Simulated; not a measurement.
NiAs:
```
NiAs
1.0
    3.58155     0.00000     0.00000
   -1.79078     3.10172     0.00000
    0.00000     0.00000    10.32591
Ni As
4 4
Direct
  0.33333   0.66667   0.12770
  0.66667   0.33333   0.62770
  0.66667   0.33333   0.87230
  0.33333   0.66667   0.37230
  0.00000   0.00000   0.00000
  0.00000   0.00000   0.50000
  0.33333   0.66667   0.75000
  0.66667   0.33333   0.25000
```

Relaxed with r²SCAN.

### Question
Which orbitals make up the states near the Fermi level in r²SCAN in a plane-wave PAW code?

### Answer
Within 0.5 eV of the Fermi level: Ni 3d 48 %, As 4p 39 %, As 4s 6 %. Projections are on Löwdin-orthogonalised atomic valence shells; empty p or d shells of many metals are not among them.

### Question
Tabulate the density of states.

### Answer
States/eV per cell of 8 atoms, in 0.25 eV bins, energy from the Fermi level.

| E (eV) | total | Ni 3d | As 4p | Ni 4s |
|---|---|---|---|---|
| -7.85 | 0.00 | 0.00 | 0.00 | 0.00 |
| -7.60 | 0.00 | 0.00 | 0.00 | 0.00 |
| -7.35 | 0.44 | 0.04 | 0.30 | 0.08 |
| -7.10 | 1.09 | 0.12 | 0.73 | 0.19 |
| -6.85 | 2.15 | 0.25 | 1.46 | 0.35 |
| -6.60 | 3.14 | 0.36 | 2.13 | 0.51 |
| -6.35 | 2.62 | 0.36 | 1.76 | 0.34 |
| -6.10 | 3.90 | 0.63 | 2.64 | 0.40 |
| -5.85 | 4.44 | 0.75 | 3.06 | 0.36 |
| -5.60 | 4.26 | 0.85 | 2.90 | 0.24 |
| -5.35 | 3.23 | 0.80 | 2.05 | 0.15 |
| -5.10 | 2.89 | 0.80 | 1.74 | 0.15 |
| -4.85 | 2.91 | 0.90 | 1.73 | 0.12 |
| -4.60 | 4.18 | 1.48 | 2.39 | 0.14 |
| -4.35 | 6.22 | 2.79 | 3.08 | 0.17 |
| -4.10 | 10.66 | 5.90 | 4.42 | 0.15 |
| -3.85 | 9.47 | 5.38 | 3.77 | 0.11 |
| -3.60 | 9.03 | 5.78 | 2.92 | 0.13 |
| -3.35 | 9.14 | 6.29 | 2.57 | 0.09 |
| -3.10 | 10.00 | 7.35 | 2.41 | 0.05 |
| -2.85 | 7.50 | 5.74 | 1.57 | 0.04 |
| -2.60 | 7.80 | 6.68 | 0.91 | 0.05 |
| -2.35 | 10.97 | 10.08 | 0.65 | 0.05 |
| -2.10 | 21.49 | 20.62 | 0.43 | 0.16 |
| -1.85 | 19.77 | 18.75 | 0.56 | 0.24 |
| -1.60 | 14.72 | 13.48 | 0.81 | 0.16 |
| -1.35 | 8.48 | 6.82 | 1.26 | 0.15 |
| -1.10 | 6.41 | 4.71 | 1.23 | 0.14 |
| -0.85 | 9.01 | 6.35 | 1.89 | 0.25 |
| -0.60 | 4.70 | 2.85 | 1.42 | 0.12 |
| -0.35 | 3.41 | 1.82 | 1.23 | 0.08 |
| -0.10 | 4.57 | 2.40 | 1.58 | 0.14 |
| 0.15 | 5.42 | 2.58 | 2.09 | 0.24 |
| 0.40 | 4.71 | 1.90 | 2.17 | 0.26 |
| 0.65 | 4.73 | 1.73 | 2.41 | 0.22 |
| 0.90 | 3.48 | 1.19 | 1.88 | 0.11 |
| 1.15 | 2.61 | 0.83 | 1.46 | 0.08 |
| 1.40 | 2.75 | 0.81 | 1.61 | 0.09 |
| 1.65 | 3.26 | 0.91 | 1.91 | 0.15 |
| 1.90 | 2.97 | 0.79 | 1.79 | 0.13 |
| 2.15 | 3.17 | 0.80 | 1.93 | 0.18 |
| 2.40 | 3.26 | 0.81 | 2.03 | 0.17 |
| 2.65 | 4.23 | 0.95 | 2.87 | 0.15 |
| 2.90 | 4.30 | 0.96 | 2.99 | 0.11 |
| 3.15 | 1.80 | 0.43 | 1.25 | 0.03 |
| 3.40 | 0.67 | 0.15 | 0.43 | 0.06 |
| 3.65 | 0.30 | 0.04 | 0.12 | 0.11 |
| 3.90 | 0.35 | 0.02 | 0.07 | 0.19 |
| 4.15 | 0.70 | 0.04 | 0.14 | 0.36 |
| 4.40 | 1.23 | 0.07 | 0.27 | 0.57 |
| 4.65 | 1.31 | 0.07 | 0.28 | 0.57 |

Space group P6_3/mmc. The cell is a constructed one: a structure type filled with these elements; the Crystallography Open Database files this formula in space group No. 194, but the cells were not matched. Its standing as an ambient phase is unchecked. Symmetry was held in the r²SCAN relaxation; its stability against distortions is not shown here. The workflow began spin-polarised and lost its moments. Scalar-relativistic: spin–orbit coupling is off unless named, which matters more the heavier the elements.

Potentials: the later of the program's two PAW sets.
